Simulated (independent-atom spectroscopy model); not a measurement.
## Sn₂Pt: photoelectron survey

Material: Sn₂Pt, density 10.83 g/cm³ (from a cell in the Crystallography Open Database). Simulated without chemical shifts from Dirac-Slater cross sections, dipole angular factors and TPP-2M paths; analyser transmission is flat. The TPP-2M gap parameter is set to 0, which shortens the paths if the solid is an insulator. Listed are full shells bound by more than 14 eV, with kinetic energy above 150 eV and area above 1 % of the strongest (a doublet is listed only if both partners pass the cuts on binding and kinetic energy, and then whole if its stronger partner passes 1 %); Auger lines and the 2s levels of N, O and F are left out, and shallow levels are bands in real solids.

Conditions: photon energy 1253.6 eV, 60° between source and analyser.

Peaks as binding energy (eV) (assignment, relative intensity): 23.9 (Sn 4d5/2, 15.0), 24.9 (Sn 4d3/2, 10.4), 51.7 (Pt 5p3/2, 4.1), 65.3 (Pt 5p1/2, 1.7), 71.2 (Pt 4f7/2, 41.8), 74.5 (Pt 4f5/2, 32.7), 83.6 (Sn 4p, 21.7), 101.7 (Pt 5s, 1.8), 137.1 (Sn 4s, 6.3), 314.6 (Pt 4d5/2, 37.3), 331.6 (Pt 4d3/2, 24.7), 484.9 (Sn 3d5/2, 100.0), 493.2 (Sn 3d3/2, 68.3), 519.4 (Pt 4p3/2, 15.4), 609.1 (Pt 4p1/2, 4.8), 714.6 (Sn 3p3/2, 42.6), 725.4 (Pt 4s, 4.1), 756.5 (Sn 3p1/2, 19.2), 884.7 (Sn 3s, 11.8).
